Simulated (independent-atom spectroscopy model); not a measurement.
TeH₂O₄: electron backscattering and penetration

Material: TeH₂O₄, density 4.463 g/cm³ (from a DFT-relaxed cell). Monte Carlo simulation with 6000 electron tracks, free-atom Dirac elastic cross sections and the Joy-Luo stopping power; no straggling, secondaries or channelling.

Beam tilt 60° from the normal.

```tsv
beam (keV)	backscatter coefficient	mean exit energy / beam energy	depth holding 99 % of tracks (nm)	median deposition depth (nm)	radius holding 90 % of exits (nm)
5	0.47	0.74	200	47	130
20	0.51	0.78	1900	480	1200
25	0.51	0.77	2700	720	1700
```

Run: 0.77 s of CPU time on 1 thread of Intel(R) Xeon(R) Processor @ 2.60GHz (shared host), peak memory 0.87 GiB.
